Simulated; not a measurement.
## From a trial cell to the properties of PaN2, relaxed from a AuTe2-type start to space group R-3m (read at 0.02 Å)

The computed numbers are results of PBEsol, scalar-relativistic (collinear spin) in a plane-wave PAW code at 420 eV, Γ-centred 10×10×8 mesh, 0.05 eV Gaussian smearing; PAW files: the program's generated set soft_2.

This is a trial structure made by placing the elements on a prototype's sites, so it needn't be the stable form.

The start:

```
Pa N
1.0
     3.22400   -1.97637    0.00000
     3.22400    1.97637    0.00000
    -0.00317    0.00000    4.54651
Pa N
1 2
Cartesian
  0.0000 0.0000 0.0000
  4.4347 0.0000 1.3135
  2.0102 0.0000 3.2330
```

Starting moments (μB, in the order of the atoms): 1.0, 0.0, 0.0.

The steps in volume:

```
run   level   k-mesh                                   kind  V (Å³/atom)  P (GPa)  E − E(final) (meV/atom)  gap on the mesh (eV)  largest moment (μB)
  1  PBEsol    6×6×4                             fixed cell        19.31    -31.3                        –                 metal                 0.41
  2  PBEsol    6×6×4  shape and atoms relaxed, volume fixed        19.31     -2.6                        –                 metal                 0.00
  3  PBEsol    6×6×4  shape and atoms relaxed, volume fixed        18.98     -3.2                        –                 metal                 0.00
  4  PBEsol    6×6×4  shape and atoms relaxed, volume fixed        18.04     -5.5                        –                 metal                 0.00
  5  PBEsol    6×6×4  shape and atoms relaxed, volume fixed        17.13    -12.1                        –                 metal                 0.00
  6  PBEsol    6×6×4  shape and atoms relaxed, volume fixed        16.28    -21.1                        –                 metal                 0.00
  7  PBEsol  10×10×8  shape and atoms relaxed, volume fixed        16.28    -21.3                      0.0                 metal                 0.00
```

At this volume the pressure is -21.3 GPa, so the search was stopped short, and this level's equilibrium lies at a smaller volume.

The final structure (symmetry read at 0.01 Å). The structure is monoclinic, space group C2/m (No. 12). The conventional cell has a = 6.640 Å, b = 3.835 Å, c = 4.432 Å, α = 90.00°, β = 120.07°, γ = 90.00°. Pa (site symmetry 2/m) has 6 N at 2.36 Å as nearest neighbours. N (site symmetry m) is surrounded by 3 Pa at 2.36 Å. (Neighbours are counted to 15 % beyond the shortest distance.)

At the final geometry the gap, band path included, is zero (metallic) and no site carries a moment. The runs in the table took roughly 8 core-minutes.

**Why it comes out so.**

With 23 valence electrons in the calculation's cell and no magnetic order, the bands, two electrons each, can't all be full or empty: band theory demands a metal. (Only strong correlation, outside this picture, could make a Mott insulator of it.)

Scalar-relativistic only: spin–orbit splittings of the heavy atoms' levels are missing. The starting moments died out; a magnetic state reached from other starts isn't excluded.

The open shells may stand above their lowest state.
